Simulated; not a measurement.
**Data sheet: FeBiO₃ (DFT)**

FeBiO$_{3}$:
```yaml
crystal:
  lattice:
    - [3.86521, 0.00000, 0.00000]
    - [0.00000, 3.86521, 0.00000]
    - [0.00000, 0.00000, 3.86521]
  atoms:
    - { symbol: Fe, position: [0.50000, 0.50000, 0.50000] }
    - { symbol: O, position: [0.50000, 0.50000, 0.00000] }
    - { symbol: O, position: [0.00000, 0.50000, 0.50000] }
    - { symbol: O, position: [0.50000, 0.00000, 0.50000] }
    - { symbol: Bi, position: [0.00000, 0.00000, 0.00000] }
```
The run is spin-polarised; directions of the spins, atom by atom: ↑ 0 0 0 0.

Space group Pm-3m (No. 221), cubic perovskite; conventional cell a = b = c = 3.865 Å, α = β = γ = 90.00°.

Method: plane-wave PAW PBE. Structure relaxed to zero pressure with the same functional. Other levels are named where they apply.

Cell and energy:

| Quantity | Result |
|---|---|
| Volume per atom | 11.55 Å³ |
| Density | 9.00 g/cm³ |
| Formation energy from the elements (no fitted shifts) | -1.02 eV/atom |

Electronic structure:

| Quantity | Result |
|---|---|
| Electronic character | metallic (no gap) |
| Density of states at the Fermi level | 0.44 states/eV per atom (mean over ±0.08 eV) |

Magnetism:

| Item | Result |
|---|---|
| Magnetic order | ferromagnetic |
| Net moment | 0.64 μB per atom |

Mechanics:

| Quantity | Value |
|---|---|
| Elastic constants (relaxed ions, GPa) | C11 = 208, C12 = 119, C44 = 57.9 |
| Mechanical stability | stable (all eigenvalues of C positive) |
| Hill bulk and shear moduli | 149 and 52.1 GPa |
| Young's modulus | 140 GPa |
| Poisson's ratio | 0.34 |
| Debye temperature from the elastic constants | 356 K |

Charges:

| Item | Result |
|---|---|
| Bader charges | Fe +1.61, O -1.14, Bi +1.81 e |

The workflow started from an entry of the Crystallography Open Database (COD); the relaxed space group is not among those it files for this formula. It is not the phase usual at ambient conditions (space group No. 161). The cell was relaxed with PBE under the symmetry of its start; whether a distortion lowers the energy is not shown. Magnetic state: ferromagnetic, chosen from 4 collinear starts compared on coarse meshes (ties went to the first, and starts can fall back to one state), not a proven ground state. No Hubbard U is applied. The compound may be a true metal, but semilocal functionals without U, or a wrong spin order, can also close a gap. As this level gives no gap, shear constants depend on the k-mesh and smearing (Fermi–Dirac, 0.1 eV here). On the denser mesh and wider smearing of the elastic run this cell carries a stress of 0.9 GPa. The references are the lowest solids computed at this level, not always the standard phases (solids in place of the gases). Spin–orbit coupling is left out wherever it is not named.

Potentials: the later of the program's two PAW sets.
